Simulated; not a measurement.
Q: GaN (rock salt, Fm-3m) is relaxed with r²SCAN in a plane-wave PAW code. What lattice parameters of the conventional cell result?

A: a = 4.217 Å.

Q: Is it a metal or does it have a gap at this level?

A: A gap of 1.17 eV, indirect.

This is a known high-pressure phase of the composition, computed here at zero pressure and temperature. Symmetry was held in the r²SCAN relaxation; phonons on a q-mesh show no instability. Scalar-relativistic: spin–orbit coupling is off unless named, which matters more the heavier the elements.

Potentials: the earlier of the program's two PAW sets.
